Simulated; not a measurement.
Ca:
```
Ca
1.0
   -2.19199     2.19199     2.19199
    2.19199    -2.19199     2.19199
    2.19199     2.19199    -2.19199
Ca
1
Direct
  0.00000   0.00000   0.00000
```

Relaxed with PBE. Special points in fractions of this cell's reciprocal vectors: Γ (0.000, 0.000, 0.000); H (0.500, -0.500, 0.500); N (0.000, 0.000, 0.500); P (0.250, 0.250, 0.250).

Question: List the band energies nearest the Fermi level at these points for PBE (plane waves, PAW).

Answer: In eV from the Fermi level; about four levels below and three above (degenerate sets whole), none deeper than 8.9 eV; points with the same levels are listed once.

| k | below | above |
|---|---|---|
| Γ | -4.09 | 2.27 2.27 2.27 |
| H | – | 0.03 0.03 3.91 3.91 3.91 |
| N | -0.92 -0.05 | 1.31 3.23 3.60 |
| P | – | 0.32 0.32 0.32 |

Space group Im-3m (bcc (W type)). This is a known high-temperature phase of the composition, computed here at zero pressure and temperature. The cell was relaxed with PBE under the symmetry of its start; its stability against distortions is not shown here.

Potentials: the later of the program's two PAW sets.
